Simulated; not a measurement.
Computed minus measured lattice constant a (%) for the class «elements», with measured values reduced to the static lattice (zero-point effects removed); static-lattice DFT (plane waves, PAW), no fitted corrections.

The last column compares like with like; the sets of the other columns can differ by functional.

```json
[
 {"functional": "PBE", "phases": "16", "mean": "1.0", "median": "0.8", "mean absolute": "1.2", "10th percentile": "0.0", "90th percentile": "2.2", "share above zero (%)": "88", "mean absolute, this / PBE on shared phases (number)": "–"},
 {"functional": "PBEsol", "phases": "11", "mean": "-0.2", "median": "-0.2", "mean absolute": "0.6", "10th percentile": "-0.9", "90th percentile": "0.6", "share above zero (%)": "36", "mean absolute, this / PBE on shared phases (number)": "0.6 / 1.3 (10)"},
 {"functional": "r²SCAN", "phases": "13", "mean": "0.6", "median": "0.3", "mean absolute": "0.9", "10th percentile": "-0.6", "90th percentile": "1.5", "share above zero (%)": "77", "mean absolute, this / PBE on shared phases (number)": "0.9 / 1.3 (12)"}
]
```

PBE: Some cases that may be named, with their rank among the 16 from the lowest: V, bcc (W type) -0.8 % (rank 1); Cr, bcc (W type) -0.4 % (rank 2); W, bcc (W type) 0.8 % (rank 8); Cu, fcc (Cu type) 0.9 % (rank 9); Au, fcc (Cu type) 2.3 % (rank 15); Sn, diamond 2.8 % (rank 16).

Main sources of the measured values: Daniel Mejia-Rodriguez, S. B. Trickey, Physical review. B. (2018), arXiv:1807.09216 (15); H. Levämäki, M. P. J. Punkkinen, K. Kokko et al., Physical Review B (2014), arXiv:1402.3671 (1); Gábor I. Csonka, John P. Perdew, Adrienn Ruzsinszky et al., Physical Review B (2009), arXiv:0903.4037 (1). Thermal and zero-point effects are part of the differences unless removed. Counted is every phase computed here with the space group of the measured one (and its sites, where the table gives them), a cell at rest and a checked measured value, whatever its miss; left out are measured values whose sources disagree or whose phase is assumed, solids of gases (flat energy surfaces), α-Mn (its cell cannot hold its order), one run of grey As with plain r²SCAN (listed as faulty; its layers came apart, a miss of about +30 % in volume), phases set aside for tests, runs that warned of a lower state, left its symmetry open or disagreed on a gap between mesh and path, and filed cells over 0.3 eV/atom above the elements; 1 phases of this class that reached the table have a measured value on another basis or fall under these rules. The largest misses, which weigh on the means more than on the medians, may be other minima, other states or faults of the measured value.

3 of the phases carry moments, in the orders computed and without U.

Spin orders computed, not proven ground states: Cr, bcc (W type) antiferromagnetic. Not the usual ambient phase: Sn, diamond. Began spin-polarised and lost the moments: V, bcc (W type). All cells were relaxed under the symmetry of their starts (and spin orders); stability against distortions was not tested throughout. Cells of antiferromagnets are given as chemical subcells. Named crystals with no word on spin ran without spin polarisation. Spin–orbit coupling is left out wherever it is not named.

Potentials: the earlier of the program's two PAW sets. The files were generated under PBE; for other functionals the program regenerates the frozen cores, and for LDA and PBEsol the local potential too.

The program is a plane-wave DFT code.
